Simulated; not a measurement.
SiO₂ in space group C222_1 (No. 20; Si on 8c, O on 8c, O on 4b, O on 4a) at seven volumes, plane-wave PAW LDA, shape and atoms relaxed at each. One row is withheld.

```
V (Å³/atom)  P (GPa)  gap on the k-mesh (eV)
-----------  -------  ----------------------
13.302          1.91                    5.69
13.741          1.12                    5.65
14.179          0.49                    5.60
14.618         -0.01                    5.55
15.056         -0.44                    5.51
15.495             ?                       ?
15.934         -1.11                    5.37
```

Q: Fit the shown pressures and predict the withheld one.

A: P = (3/2)B₀(x^(7/2) − x^(5/2))[1 + (3/4)(B′ − 4)(x − 1)] with x = (V₀/V)^(2/3). Least squares on the six rows gives V₀ = 14.599 Å³/atom, B₀ = 15.9 GPa, B′ = 5.36. At V = 15.495, x = 0.9611 and P = -0.81 GPa. The run itself gave -0.77 GPa.

Q: Do the same for the gap.

A: A parabola in y = ln(V/V₀) gives E_g = 5.56 + (-1.8)y + (-4)y² eV; at y = 0.0596 that is 5.44 eV. The run gave 5.44 eV.

The workflow started from a Materials Project entry (that database holds measured and hypothetical structures alike); the Crystallography Open Database files this formula in space group No. 20, but the cells were not matched. It is not the phase usual at ambient conditions (α-quartz, space group No. 152 or 154). The LDA relaxation kept the symmetry of its start; phonons on a q-mesh show weakly imaginary modes.

Potentials: the later of the program's two PAW sets.
